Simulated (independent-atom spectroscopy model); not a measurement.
Calculated thin-foil intensities (RBEB ionisation, xraylib yields and rates) for an ideal detector. Only a fixed set of main lines is modelled (Kα, Kβ; from Sc Lℓ, Lη, Lα, Lβ1-4,6,15, Lγ1-3; from Gd Mα and Mβ, which are rough), and Siegbahn partners within 80 eV are merged at their weighted mean. Lines under 0.5 % are left out. Conditions: 200 keV beam, spectrum up to 40 keV.

Question: Every element of the compound shows at least one peak. Which elements are present, and in what ratio?

| energy (keV) | relative intensity |
| --- | --- |
| 0.277 | 24.2 |
| 0.525 | 63.9 |
| 2.270 | 100.0 |
| 2.362 | 52.5 |
| 8.953 | 3.3 |
| 10.172 | 6.4 |
| 10.268 | 56.5 |
| 10.994 | 0.59 |
| 11.812 | 0.80 |
| 11.931 | 2.8 |
| 12.213 | 21.9 |
| 12.269 | 12.0 |
| 12.390 | 3.1 |
| 14.291 | 4.4 |
| 14.625 | 0.72 |
| 14.738 | 0.87 |

In this model the signal per atom, relative to the largest, is 0.242 for the peak at 0.277, 0.319 for the peak at 0.525, 1.00 for the peak at 2.270.

Answer: TlCO₂. Assignments: 0.277 C Kα1,2, 0.525 O Kα1,2, 2.270 Tl Mα1,2, 2.362 Tl Mβ, 8.953 Tl Lℓ, 10.172 Tl Lα2, 10.268 Tl Lα1, 10.994 Tl Lη, 11.812 Tl Lβ6, 11.931 Tl Lβ4, 12.213 Tl Lβ1, 12.269 Tl Lβ2,15, 12.390 Tl Lβ3, 14.291 Tl Lγ1, 14.625 Tl Lγ2, 14.738 Tl Lγ3. Intensity over signal per atom gives C 24.2/0.242 ≈ 100, O 63.9/0.319 ≈ 200, Tl 100.0/1.00 ≈ 100, in the ratio 1 : 2 : 1.
